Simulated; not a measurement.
Mo:
```yaml
crystal:
  lattice:
    - [3.08474, 0.00000, 0.00000]
    - [-1.54237, 2.67146, 0.00000]
    - [0.00000, 0.00000, 30.00000]
  atoms:
    - { symbol: Mo, position: [0.33333, 0.66667, 0.47321] }
    - { symbol: Mo, position: [0.66667, 0.33333, 0.52679] }
```
Free-standing layer in the xy plane with vacuum along z and no interaction between images.

Relaxed with r²SCAN+D4.

Problem. All from the unnamed program at the r²SCAN+D4 level (PAW), unless another level is named. Give the electronic character.

Solution. metallic.

Problem. And the work function?

Solution. 3.98 eV.

Problem. And the gap with spin–orbit coupling?

Solution. none.

Space group P-3m1 (buckled honeycomb). The layer was typed in or built on a layer type; whether it exists free-standing was not checked. The cell was relaxed with r²SCAN+D4 under the symmetry of its start; whether a distortion lowers the energy is not shown. The workflow began spin-polarised and lost its moments. The pairwise dispersion correction was not fitted to metals. Scalar-relativistic: spin–orbit coupling is off unless named, which matters more the heavier the elements.

Potentials: the later of the program's two PAW sets.
